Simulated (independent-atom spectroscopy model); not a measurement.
## X-ray reflectivity of WSe₂ / MoSe₂ / CdTe / Si

Model calculation of the specular X-ray reflectivity by Parratt recursion with Névot-Croce roughness and Henke factors; no beam divergence or background; θ is the grazing angle of incidence, not 2θ. Photon energy 10000 eV; layers from the top.

```tsv
layer	density (g/cm³)	thickness (nm)	roughness of its top (nm)
WSe₂	8.26	10.3	0.85
MoSe₂	6.67	18.5	0.22
CdTe	5.64	2.41	0.72
Si	2.33	substrate	0.21
```

```
θ (°)  log₁₀ R
 0.08    -0.01
 0.11    -0.02
 0.14    -0.02
 0.17    -0.03
  0.2    -0.04
 0.23    -0.05
 0.26    -0.08
 0.29    -0.34
 0.32    -0.58
 0.35    -1.02
 0.38    -1.45
 0.41    -1.36
 0.44    -2.29
 0.47    -2.03
  0.5    -1.93
 0.53    -2.60
 0.56    -2.42
 0.59    -2.21
 0.62    -2.63
 0.65    -3.15
 0.68    -2.76
 0.71    -2.96
 0.74    -4.00
 0.77    -3.36
  0.8    -3.23
 0.83    -3.86
 0.86    -3.77
 0.89    -3.34
 0.92    -3.54
 0.95    -4.54
 0.98    -3.99
 1.01    -3.76
 1.04    -4.26
 1.07    -5.11
  1.1    -4.16
 1.13    -4.25
 1.16    -5.58
 1.19    -4.47
 1.22    -4.10
 1.25    -4.34
 1.28    -5.48
 1.31    -4.82
 1.34    -4.48
 1.37    -4.67
  1.4    -4.95
 1.43    -4.82
 1.46    -4.91
 1.49    -5.32
 1.52    -5.02
 1.55    -4.75
 1.58    -4.86
 1.61    -5.35
 1.64    -5.50
 1.67    -5.16
  1.7    -5.10
 1.73    -5.19
 1.76    -5.31
 1.79    -5.50
 1.82    -5.67
 1.85    -5.47
```

The reflectivity stays below one half from 0.29° on. Away from its ends the grid shows 14 minima deeper than 0.02 in log₁₀ R, and log₁₀ R is -5.5 at 1.85°. Above the critical angle this step would barely resolve the fastest fringes.
